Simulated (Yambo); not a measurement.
Yambo run on Li4NH (space group I4_1/a, No. 88). The wavefunctions are PBEsol (pw.x of Quantum ESPRESSO, ONCV potentials, no spin-orbit coupling) ones on a 4×4×4 mesh (18 occupied bands); a = 5.982 Å, b = 5.982 Å, c = 5.982 Å, α = 132.57°, β = 132.57°, γ = 69.34°.

Yambo input:

```
rim_cut
HF_and_locXC
RandQpts= 1000000
RandGvec= 1 Ry
EXXRLvcs= 84 Ry
VXCRLvcs= 336 Ry
% QPkrange
 1 | 1 | 18 | 19 |
 3 | 3 | 18 | 19 |
 6 | 6 | 18 | 19 |
 8 | 8 | 18 | 19 |
 13 | 13 | 18 | 19 |
 14 | 14 | 18 | 19 |
%
```

k points by index: 1 = Γ, 3 = X, 6 = N, 8 = P, 13 = Z, 14 = (0, -0.25, 0.5).

The o-*.hf file then holds:

```
#    K-point    Band    Eo [eV]    Ehf [eV]    Vxc [eV]    Vnlxc [eV]
#
    1    18    -0.331742    -4.103552    -14.41739    -18.18920
    1    19    1.954253    5.736410    -7.233660    -3.451504
    3    18    -0.125455    -3.989342    -14.80715    -18.67104
    3    19    3.573046    7.708606    -10.25364    -6.118080
    6    18    -0.219285    -3.739156    -14.04441    -17.56428
    6    19    2.392856    5.806820    -9.826534    -6.412569
    8    18    -0.006080    -3.826741    -14.97961    -18.80027
    8    19    3.568153    7.675716    -10.44627    -6.338710
    13    18    -0.305085    -4.095025    -14.63115    -18.42109
    13    19    4.093249    8.364826    -8.220652    -3.949075
    14    18    0.000000    -3.748493    -14.91855    -18.66704
    14    19    2.737676    6.542502    -9.385566    -5.580739
```
Exchange alone, without screening.

Geometry of the Materials Project entry, not relaxed at this level.
